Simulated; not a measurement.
**Calculated with an electronic-structure code: Os₂ClOF, settings compared**

input.yaml:

```yaml
crystal:
  lattice:
    - [-5.063566, 0.0, 0.0]
    - [0.0, -5.067814, 0.0]
    - [0.0, 2.533907, 5.548853]
  atoms:
    - { symbol: Os, position: [0.77954, 0.89651, 0.29302] }
    - { symbol: Os, position: [0.22046, 0.39651, 0.29302] }
    - { symbol: Os, position: [0.77954, 0.60349, 0.70698] }
    - { symbol: Os, position: [0.22046, 0.10349, 0.70698] }
    - { symbol: O, position: [0.0, 0.25, 0.5] }
    - { symbol: O, position: [0.0, 0.75, 0.5] }
    - { symbol: F, position: [0.5, 0.25, 0.5] }
    - { symbol: F, position: [0.5, 0.75, 0.5] }
    - { symbol: Cl, position: [0.7773, 0.25, 0.0] }
    - { symbol: Cl, position: [0.2227, 0.75, 0.0] }
  symmetry: { tolerance: 0.0003 }
kpoints:
  mp_grid: { grid: [4, 4, 4], shift: [0, 0, 0] }
magnetization:
  spin_polarized: false
scf:
  occupations: { method: cold, width: 0.064 }
hamiltonian:
  pseudopotentials: { kind: paw }
  xc: pbe
basis:
  ecutwfc: 420
output:
  forces: true
  stress: true
  eigenvalues: true
```

Launch command:

```bash
dft run input.yaml --threads 1 --pin off --max-ram 2560MiB --backend cpu --events-out ev --progress --plain --runs-dir out
```

Origin of the cell: a known structure type with other elements, at an estimated volume, so it need not be a known compound.

Output of this run (shortened):

```
SCF iter   1: F=—  HF=-50428.715219 eV  Δρ=1.68e-2  dr2=3.26e-1
SCF iter   2: F=—  HF=-50428.673710 eV  S|Δr|=    0.00e0  Δρ=8.67e-3  dr2=1.13e-1  defer=6
SCF iter   3: F=—  HF=-50428.654154 eV  S|Δr|=    0.00e0  Δρ=1.43e-3  dr2=9.74e-3  defer=6
SCF iter   4: F=—  HF=-50428.652453 eV  S|Δr|=    0.00e0  Δρ=6.64e-4  dr2=1.39e-3  defer=6
SCF iter   5: F=—  HF=-50428.652227 eV  S|Δr|=    0.00e0  Δρ=2.82e-4  dr2=1.22e-4  defer=6
SCF iter   6: F=—  HF=-50428.652234 eV  S|Δr|=    0.00e0  Δρ=8.68e-5  dr2=8.08e-6  defer=6
SCF iter   7: F=—  HF=-50428.652142 eV  S|Δr|=    0.00e0  Δρ=2.28e-5  dr2=5.99e-7  defer=6
SCF iter   8: F=-50428.652142 eV  HF=-50428.652142 eV  S|Δr|=    0.00e0  Δρ=5.87e-6  dr2=4.25e-8
SCF 1 converged in 8 iterations: F = -50428.652142 eV  dr2 = 4.25e-8
SCF converged after 8 iterations
Stability not checked: this state was not tested for a lower state beside it, because cold or Methfessel-Paxton smearing, or corrected tetrahedra, fill the levels in a way that the test cannot read (fill_not_monotonic; […]
Free energy (F): -50428.652142 eV
Harris-Foulkes:  -50428.652142 eV  (|F-HF|=1.28e-9)
Internal energy: -50428.655217 eV  (E = F + TS)
E sigma→0 (E₀):  -50428.653167 eV
Entropy (-TS):   0.003075 eV (0.308 meV/atom)
Fermi energy:    13.844584 eV
--- Per-component energies (eV) ---
  E_band       = -891.594859
  E_kinetic    = 3353.870297
  E_local      = -8179.935021  (includes V_loc(G=0)·N_el)
  E_nonlocal   = 289.007486
  E_hartree    = 3219.612396
  E_xc         = -1577.149980
  E_vxc        = -1757.926683  (∫ρ·V_xc dr)
  E_paw        = -38082.638916  (= ΣΔE_a)
  E_vpaw       = -1035.844162  (= ΣTr[D̂ρ^β])
  E_aug_tail   = 0.008844  (compensation charges beyond the density's cutoff)
  E_ewald      = -9451.430322
  E_smearing   = 0.003075  (= −TS)
  Σ components = -50428.652142   (vs F -50428.652142, Δ=0.00e0)
--- Forces (eV/Å), atoms counted from 1 ---
  atom   1  Os    -2.529410     0.000000    -2.470673
[… 4 lines left out …]
  atom   6  O     -0.000000    -0.000000    -0.000000
  atom   7  F      0.000000    -0.000000    -0.000000
  atom   8  F     -0.000000     0.000000     0.000000
  atom   9  Cl     0.304539     0.000000    -0.000000
  atom  10  Cl    -0.304539    -0.000000     0.000000
  max |Σ_I F_I| component: 4.44e-16 eV/Å
--- Stress (GPa, compression-positive) ---
        3.319720       0.000000      -0.000000
        0.000000       2.217625      -0.000000
       -0.000000      -0.000000       2.110806
  P = ⅓ Tr σ = 2.5494 GPa (25.494 kbar)
```

The same input was run again with these changes:

1. `scf.initial_density.chi_scale` default → 0.3; `scf.convergence.dr2_threshold` default → 1.0e-11; `hamiltonian.hubbard` default → { sites: [{ species: Os, l: d, u_eff: 6.0 }], double_counting: fll }
2. `hamiltonian.hubbard` default → { sites: [{ species: Os, l: d, u_eff: 4.0 }], double_counting: fll }; `hamiltonian.xc` pbe → rpbe
3. `scf.occupations.width` 0.064 → default; `scf.occupations.method` cold → tetrahedron_uncorrected
4. `hamiltonian.xc` pbe → gga; `scf.max_iter` default → 100

| run | end | SCF iterations | P (GPa) | max force component (eV/Å) | moment (μB) | ΔE(σ→0) (meV/atom) |
| --- | --- | --- | --- | --- | --- | --- |
| base | converged | 8 | 2.55 | 2.529 | – | 0 |
| 1 | converged | 21 | 15.81 | 3.723 | – | – |
| 2 | converged | 14 | 16.13 | 3.960 | – | – |
| 3 | converged | 9 | 2.69 | 2.522 | – | 1.81 |
| 4 | input refused | 0 | – | – | – | – |

Energies are compared only where functional, datasets, charge and starting cell are the same.

Caveats of the base run: no moments, though an odd count or open d shells may carry them; no spin-orbit coupling, though heavy elements are present; the k mesh is coarse if the cell is a metal.

Run 2: forces of this functional can be a tenth off on datasets made under PBE.

The base run ran for 13 s on 1 thread of Arm Neoverse V1, on a shared host, peak memory 0.46 GiB, from the program's own first density.
